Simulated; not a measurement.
Input:

Input:
```yaml
crystal:
  lattice:
    - [-1.4751006817, 1.4751006817, 1.4751006817]
    - [1.4751006817, -1.4751006817, 1.4751006817]
    - [1.4751006817, 1.4751006817, -1.4751006817]
  atoms:
    - { symbol: V, position: [0.0, 0.0, 0.0] }
kpoints:
  mp_grid: { grid: [19, 19, 19] }
  band_path:
    path:
      - [[0.0, 0.0, 0.0], [0.5, -0.5, 0.5], [0.0, 0.0, 0.5], [0.0, 0.0, 0.0], [0.25, 0.25, 0.25], [0.5, -0.5, 0.5]]  # Γ-H-N-Γ-P-H
      - [[0.25, 0.25, 0.25], [0.0, 0.0, 0.5]]  # P-N
    npoints: 18
basis: { xc_grid: 2 }
hamiltonian:
  xc: pbe
  dispersion: d3bj
  pseudopotentials: { kind: paw }
scf:
  n_extra_bands: 8
  convergence: { dr2_threshold: 0.0000000001 }
  occupations: { method: gaussian, width: 0.1 }
checkpoint: { write: metal.run }
output:
  forces: true
  stress: true
  eigenvalues: true
  cutoff_correction: 700 eV
  dos:
    e_range: [-15.0, 12.0]
    de: 0.05
    nscf_kmesh: { grid: [29, 29, 29] }
    projected: { site_lists: { cell: [V] } }
```

Output (shortened):

```
Pseudopotential: V, paw, valence charge 13
Functional definition: PBE
Crystal: 1 atoms, lattice volume = 12.839 Å³
Basis set: ecut = 420 eV, 249 PW (Γ), exchange–correlation on 36×36×36 points (8 copies of the dense FFT grid, shifted against one another)
Bands: 15, of which v1, the nominal top of the filled ones, is band 7 counted from 1 (6 counted from 0)
Symmetry: 48 space group operations
Space group: Im-3m (ITA 229), of the structure as read, at distance tolerance 2.3e-5 Å
k-points: 220 of 6859
SCF iter   1: F=—  HF=-2913.112619 eV  |F-HF|=—  |Δ(HF+E_count)|=         —  Δρ=5.95e-3  dr2=1.27e-3  ethr=1.77e-3  ⟨swp⟩=4.7  Hψ=14927  notcnv=0
preconditioner: auto → none
SCF iter   2: F=—  HF=-2913.112610 eV  |F-HF|=—  |Δ(HF+E_count)|=   9.68e-6  Δρ=2.97e-3  dr2=2.93e-4  ethr=9.79e-6  ⟨swp⟩=1.0  Hψ=5060  notcnv=0  defer=2
SCF iter   3: F=—  HF=-2913.112713 eV  |F-HF|=—  |Δ(HF+E_count)|=   1.03e-4  Δρ=1.43e-3  dr2=1.94e-4  ethr=2.26e-6  ⟨swp⟩=2.5  Hψ=4080  notcnv=0  defer=2
SCF iter   4: F=—  HF=-2913.112650 eV  |F-HF|=—  |Δ(HF+E_count)|=   6.23e-5  Δρ=3.31e-5  dr2=4.36e-8  ethr=1.49e-6  ⟨swp⟩=2.6  Hψ=4095  notcnv=0  defer=2
SCF iter   5: F=—  HF=-2913.112651 eV  |F-HF|=—  |Δ(HF+E_count)|=   7.78e-7  Δρ=1.62e-5  dr2=2.52e-8  ethr=3.35e-10  ⟨swp⟩=2.0  Hψ=4236  notcnv=0  defer=2
SCF iter   6: F=—  HF=-2913.112651 eV  |F-HF|=—  |Δ(HF+E_count)|=   4.72e-9  Δρ=6.44e-6  dr2=4.38e-9  ethr=1.94e-10  ⟨swp⟩=1.1  Hψ=2840  notcnv=0  defer=2
SCF iter   7: F=—  HF=-2913.112651 eV  |F-HF|=—  |Δ(HF+E_count)|=   1.04e-9  Δρ=1.18e-6  dr2=1.49e-10  ethr=3.37e-11  ⟨swp⟩=1.6  Hψ=3151  notcnv=0  defer=2
SCF iter   8: F=-2913.112651 eV  HF=-2913.112651 eV  |F-HF|=4.55e-13  |Δ(HF+E_count)|=  3.59e-11  Δρ=1.10e-7  dr2=1.30e-12  ethr=1.00e-12  ⟨swp⟩=5.7  Hψ=10491  notcnv=0
SCF 1 converged in 8 iterations: F = -2913.112651 eV  dr2 = 1.30e-12
NSCF: frozen V_eff on 110 k-points
NSCF: frozen V_eff on 680 k-points
SCF converged after 8 iterations
Free energy (F): -2913.112651 eV
Harris-Foulkes:  -2913.112651 eV  (|F-HF|=4.55e-13)
Internal energy: -2913.104747 eV  (E = F + TS)
E sigma→0 (E₀):  -2913.108699 eV
Entropy (-TS):   -0.007904 eV (-7.904 meV/atom)
Estimated correction to a cutoff of 700 eV: -0.002933 eV
Fermi energy:    17.475297 eV
--- Per-component energies (eV) ---
  E_band       = -131.806931
  E_kinetic    = 337.937386
  E_local      = -859.989279  (includes V_loc(G=0)·N_el)
  E_nonlocal   = -45.345708
  E_hartree    = 400.001132
  E_xc         = -130.988808
  E_vxc        = -166.117139  (∫ρ·V_xc dr)
  E_paw        = -1113.053800  (= ΣΔE_a)
  E_vpaw       = -198.294690  (= ΣTr[D̂ρ^β])
  E_aug_tail   = 0.000281  (compensation charges beyond the density's cutoff)
  E_ewald      = -1500.951866
  E_disp       = -0.714084  (pairwise vdW)
  E_smearing   = -0.007904  (= −TS)
  E_closure    =  0.000000  (closes the sum)
  Σ components = -2913.112651   (vs F -2913.112651, Δ=0.00e0)
  [band-id]    e_kinetic+e_local+e_nonlocal+2·e_hartree+e_vxc+e_vpaw+e_augmentation_tail = -131.806886   (vs E_band -131.806931, Δ=4.53e-5)
--- Forces (eV/Å), atoms counted from 1 ---
  atom   1  V      0.00000000     0.00000000     0.00000000
  max |Σ_I F_I| component: 0.0 eV/Å
--- Stress (GPa, compression-positive) ---
        0.002585       0.000000       0.000000
        0.000000       0.002585       0.000000
        0.000000       0.000000       0.002585
  P = ⅓ Tr σ = 0.0026 GPa (0.026 kbar)
--- Band table (eV; the first three rows and the last of 220) ---
  k-point 0: bands = ["-46.1632", "-19.3773", "-19.3773", "-19.3773", "10.7829", "17.8983", "17.8983", "17.8983", "20.0374", "20.0374", "38.3949", "38.3949", "38.3949", "45.5585", "45.5585"]
  k-point 1: bands = ["-46.1568", "-19.4071", "-19.3863", "-19.3775", "10.9001", "17.8467", "17.8880", "17.9840", "19.9762", "20.0407", "38.2043", "38.3831", "38.4998", "45.2012", "45.8083"]
  k-point 2: bands = ["-46.1383", "-19.4930", "-19.4122", "-19.3782", "11.2427", "17.7001", "17.8420", "18.2364", "19.8309", "20.0525", "37.6313", "38.2705", "38.7957", "44.5942", "46.3277"]
  k-point 219: bands = ["-45.7631", "-20.0889", "-20.0831", "-20.0831", "14.2820", "14.2862", "21.3483", "21.3483", "21.4168", "27.8966", "28.3042", "28.3042", "35.0108", "35.1537", "40.6401"]
```

Cost: very roughly 8 core-seconds on shared cores.

The cell was relaxed with PBE+D3(BJ) under the symmetry of its start. No spin polarisation was allowed. The pairwise dispersion correction was not fitted to metals.

Potentials: the later of the program's two PAW sets.

The program is a plane-wave DFT code.
